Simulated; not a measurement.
NbN:
```cif
data_N2Nb2
_chemical_formula_sum 'Nb2 N2'
_space_group_name_H-M_alt 'P63/mmc'
_space_group_IT_number 194
_space_group_name_Hall '-P 6c 2c'
_cell_length_a 2.98347
_cell_length_b 2.98347
_cell_length_c 5.56824
_cell_angle_alpha 90.000
_cell_angle_beta 90.000
_cell_angle_gamma 120.000
loop_
_atom_site_label
_atom_site_type_symbol
_atom_site_symmetry_multiplicity
_atom_site_Wyckoff_symbol
_atom_site_fract_x
_atom_site_fract_y
_atom_site_fract_z
_atom_site_occupancy
Nb1 Nb 2 c 0.33333 0.66667 0.25000 1
N1 N 2 a 0.00000 0.00000 0.00000 1
```

Relaxed with PBE.

Problem. Decompose the optical modes at the zone centre into irreducible representations, and say which are infrared and Raman allowed.

Solution. Point group 6/mmm: Γ_opt = A2u + B1g + B2u + E1u + E2g + E2u. Infrared: A2u, E1u. Raman: E2g.

Problem. Assign frequencies (DFPT, PBE (plane waves, PAW)).

Solution. E2g 167, B1g 331, E1u 431, E2u 468, A2u 603, B2u 637 cm⁻¹.

Subscripts of B labels follow the axes of the standard setting.

Space group P6_3/mmc (NiAs type). The workflow started from a Materials Project entry (that database holds measured and hypothetical structures alike); the Crystallography Open Database files this formula in space group No. 194, but the cells were not matched. It is not the phase usual at ambient conditions (space group No. 225). Symmetry was held in the PBE relaxation; of distortions, only those at the zone centre were tested. The run is not spin-polarised. As this level gives no gap, phonon frequencies hold no LO–TO term and depend on the k-mesh and smearing (Fermi–Dirac, 0.1 eV here).

Potentials: the later of the program's two PAW sets.
